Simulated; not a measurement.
Al3Ni2 (La2O3 or Ni2Al3 type, space group No. 164) under volume change, plane-wave PAW PBE, shape and atoms relaxed at each volume.

```
V (Å³/atom)  E − E(relaxed) (meV/atom)  P (GPa)
-----------  -------------------------  -------
12.639                            54.9    15.29
13.055                            23.1     9.36
13.472                             5.5     4.32
13.889                             0.0     0.01
14.305                             4.8    -3.65
14.722                            18.5    -6.76
15.139                            39.6    -9.41
```

Task: What does a third-order Birch–Murnaghan fit give for V₀, B₀ and B′?

Result: V₀ = 13.89 Å³/atom, B₀ = 132 GPa, B′ = 4.3.

Space group P-3m1 (La2O3 or Ni2Al3 type). The first step of the workflow began from a Materials Project structure, measured or hypothetical; the Crystallography Open Database copy checked does not list it. Whether it is the stable phase at ambient conditions was not checked. The cell keeps a stress of up to 0.2 GPa. The PBE relaxation kept the symmetry of its start; of distortions, only those at the zone centre were tested. The run is not spin-polarised.

Potentials: the later of the program's two PAW sets.
